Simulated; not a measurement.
Here is the system:

TiSi:
```
CELL_PARAMETERS angstrom
      3.11326     0.00000     0.00000
      0.00000     3.11326     0.00000
      0.00000     0.00000     3.11326
ATOMIC_POSITIONS crystal
  Ti 0.00000 0.00000 0.00000
  Si 0.50000 0.50000 0.50000
```

This is the PBE-relaxed structure.

Problem. All from plane-wave PAW PBE, unless another level is named. Give the electronic character.

Solution. metallic (no gap).

Problem. Give the density of states at the Fermi level.

Solution. 1.5 states/eV per atom (mean over ±0.08 eV).

Problem. And the formation energy from the elements (no fitted shifts)?

Solution. -0.27 eV/atom.

Space group Pm-3m (CsCl type). A made-up cell: these elements were put on the sites of a structure type; neither database checked (COD, Materials Project) lists it. COD files the formula under space group No. 25, so this cell is another polymorph or a model. Whether it is the stable phase at ambient conditions was not checked. The PBE relaxation kept the symmetry of its start; its stability against distortions is not shown here. The run is not spin-polarised. The references are the lowest solids computed at this level, not always the standard phases.

Potentials: the earlier of the program's two PAW sets.
